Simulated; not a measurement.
# HfNi₂ under pressure

All numbers below come from DFT r2SCAN, scalar-relativistic, plane waves, PAW. Run with 500 eV cutoff, 10×10×10 k-mesh, Gaussian smearing of 0.10 eV, no spin polarisation.

Reference structure (relaxed):

```
CELL_PARAMETERS angstrom
0.00000 3.43234 3.43234
3.43234 0.00000 3.43234
3.43234 3.43234 0.00000
ATOMIC_POSITIONS crystal
Hf 0.50000 0.50000 0.50000
Hf 0.75000 0.75000 0.75000
Ni 0.12500 0.12500 0.12500
Ni 0.62500 0.12500 0.12500
Ni 0.12500 0.12500 0.62500
Ni 0.12500 0.62500 0.12500
```

Cell and atoms are relaxed at each pressure within the symmetry of the start, at zero temperature, so transitions that lower the symmetry aren't seen. The k-mesh given is that at zero pressure and may differ at others. a, b and c are the lengths of the cell vectors above. ΔH is E + PV over the energy at zero pressure.

Spin–orbit coupling is left out, which can shift energies with elements as heavy as these.

```tsv
P (GPa)	V (Å³/atom)	V/V0	a (Å)	b (Å)	c (Å)	ΔH (eV/atom)
-3	13.70	1.016	4.880	4.880	4.880	-0.254
0	13.48	1.000	4.854	4.854	4.854	0.000
3	13.28	0.985	4.830	4.830	4.830	0.250
8	12.98	0.963	4.793	4.793	4.793	0.660
15	12.61	0.935	4.747	4.747	4.747	1.219
30	11.96	0.888	4.665	4.665	4.665	2.367
60	11.03	0.818	4.540	4.540	4.540	4.514
```

Time and hardware: 7 of the runs behind this (inputs of 6 atoms) needed 1.7 to 3.7 min of wall time each (median 2 min), on one thread of Arm Neoverse V1 or Arm Neoverse V2. For example: r2SCAN cell relaxation, 3.7 min. The hosts were shared, and the program was a development build.
